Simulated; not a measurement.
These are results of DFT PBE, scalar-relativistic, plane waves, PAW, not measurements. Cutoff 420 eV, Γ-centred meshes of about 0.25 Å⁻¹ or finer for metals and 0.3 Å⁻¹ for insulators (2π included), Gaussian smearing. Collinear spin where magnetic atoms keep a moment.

A search for Sr3Ti2O3 relaxed 20 candidates briefly (structure types from databases with the species swapped and random cells on Wyckoff sites, of up to 8 atoms) and refined the best few, then tested the leader with opposed magnetic orders.

The zero of energy is the elements' standard structures at the same level (O₂ as a molecule); no fitted shifts are applied.

Problem. Which structure came out lowest?

Solution. Space group P-62m (No. 189), hexagonal, a = 6.676 Å, c = 5.191 Å. Sr has 2 O at 2.70 Å and 4 Ti at 3.40 Å; Ti is surrounded by 3 O at 1.95 Å and 6 Sr at 3.40 Å; O has 2 Ti at 1.95 Å and 2 Sr at 2.70 Å. It came from a cell built on the sites of a database cell of Ti3In3Rh2 (P-62m). The next of the refined candidates lies 95 meV/atom higher. Its energy over the elements is −1.59 eV/atom, and it has no gap on the mesh, with ferromagnetic moments up to 0.5 μB. Its phonons weren't computed.

```
Sr Ti O
1.0
     6.67581    0.00000    0.00000
    -3.33791    5.78142    0.00000
     0.00000    0.00000    5.19069
Sr Ti O
3 2 3
Direct
  0.34241 0.00000 0.50000
  0.65759 0.65759 0.50000
  0.00000 0.34241 0.50000
  0.33333 0.66667 0.00000
  0.66667 0.33333 0.00000
  0.45270 0.00000 0.00000
  0.54730 0.54730 0.00000
  0.00000 0.45270 0.00000
```

It is the lowest that this search found, not a proven ground state; larger cells weren't tried, and a mixture of other phases may lie lower. The runs of the search kept here took about 250 CPU minutes on Arm Neoverse V1, a shared host. Some candidate types were left out of the draw beforehand, so a known form may be missing.
